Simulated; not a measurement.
ScPdN$_{2}$:
```cif
data_N6Pd3Sc3
_chemical_formula_sum 'Sc3 Pd3 N6'
_space_group_name_H-M_alt 'R-3m :H'
_space_group_IT_number 166
_space_group_name_Hall '-R 3 2"'
_cell_length_a 3.28461
_cell_length_b 3.28461
_cell_length_c 17.83321
_cell_angle_alpha 90.000
_cell_angle_beta 90.000
_cell_angle_gamma 120.000
loop_
_atom_site_label
_atom_site_type_symbol
_atom_site_symmetry_multiplicity
_atom_site_Wyckoff_symbol
_atom_site_fract_x
_atom_site_fract_y
_atom_site_fract_z
_atom_site_occupancy
Sc1 Sc 3 b 0.00000 0.00000 0.50000 1
Pd1 Pd 3 a 0.00000 0.00000 0.00000 1
N1 N 6 c 0.00000 0.00000 0.10648 1
```
(The calculation used a cell of 4 atoms; values per cell refer to that cell.)

Relaxed at zero pressure with plane-wave PAW PBE.

Q: The volume is raised by 3 % and shape and atoms relax at that volume. What pressure results, and how do the axes share the change?

A: -3.2 GPa; a 1.5 %, b 1.5 %, c -0.1 %; the energy rises by 4 meV/atom.

Q: Give the new structure.

A: 
Space group R-3m, hexagonal axes (No. 166); a = b = 3.3344 Å, c = 17.8241 Å, α = β = 90.00°, γ = 120.00°

| atom | site | symmetry | x | y | z |
|---|---|---|---|---|---|
| Sc | 3b | -3m | 0.0000 | 0.0000 | 0.5000 |
| Pd | 3a | -3m | 0.0000 | 0.0000 | 0.0000 |
| N | 6c | 3m | 0.0000 | 0.0000 | 0.1070 |

The phase is kept; no other phase was compared at this pressure.

The start of the workflow was typed in or built on a structure type; neither database checked (COD, Materials Project) lists it. Its standing as an ambient phase is unchecked. The PBE relaxation kept the symmetry of its start; its stability against distortions is not shown here. No spin polarisation was allowed.

Potentials: the earlier of the program's two PAW sets.
